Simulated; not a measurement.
SnGe in space group P-6m2 (No. 187; Sn on 1a, Ge on 1f) at seven volumes, PBE (plane waves, PAW), shape and atoms relaxed at each. One row is withheld.

| V (Å³/atom) | P (GPa) |
|---|---|
| 22.945 | 5.20 |
| 23.701 | ? |
| 24.458 | 1.62 |
| 25.214 | 0.00 |
| 25.971 | -1.27 |
| 26.727 | -1.80 |
| 27.484 | -2.76 |

Q: Fit the shown pressures and predict the withheld one.

A: P = (3/2)B₀(x^(7/2) − x^(5/2))[1 + (3/4)(B′ − 4)(x − 1)] with x = (V₀/V)^(2/3). Least squares on the six rows gives V₀ = 25.258 Å³/atom, B₀ = 41.3 GPa, B′ = 5.78. At V = 23.701, x = 1.0433 and P = 3.16 GPa. The run itself gave 3.14 GPa. So close a match is partly luck: the shown pressures fall unevenly on expansion, and between 25.971 and 26.727 Å³/atom the relaxed c axis drops from 3.64 to 3.55 Å while a grows. One smooth curve passes over this jump, so B₀ and B′ are rough.

A made-up cell: these elements were put on the sites of a structure type; neither database checked (COD, Materials Project) lists it. Its standing as an ambient phase is unchecked. The cell was relaxed with PBE under the symmetry of its start; its stability against distortions is not shown here. Spin–orbit coupling is left out wherever it is not named.

Potentials: the earlier of the program's two PAW sets.
